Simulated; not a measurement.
Given:

KI:
```yaml
crystal:
  lattice:
    - [0.00000, 3.59116, 3.59116]
    - [3.59116, 0.00000, 3.59116]
    - [3.59116, 3.59116, 0.00000]
  atoms:
    - { symbol: K, position: [0.00000, 0.00000, 0.00000] }
    - { symbol: I, position: [0.50000, 0.50000, 0.50000] }
```

This is the PBE-relaxed structure.

Question: All from PBE (plane waves, PAW), unless another level is named. Estimate the Bader charges.

Answer: K +0.82, I -0.82 e.

Question: Predict the Born charges (a third of the trace).

Answer: K +1.16, I -1.16 e.

Space group Fm-3m (rock salt). The cell was relaxed with PBE under the symmetry of its start; phonons on a q-mesh show no instability. Spin–orbit coupling is left out wherever it is not named.

Potentials: the later of the program's two PAW sets.
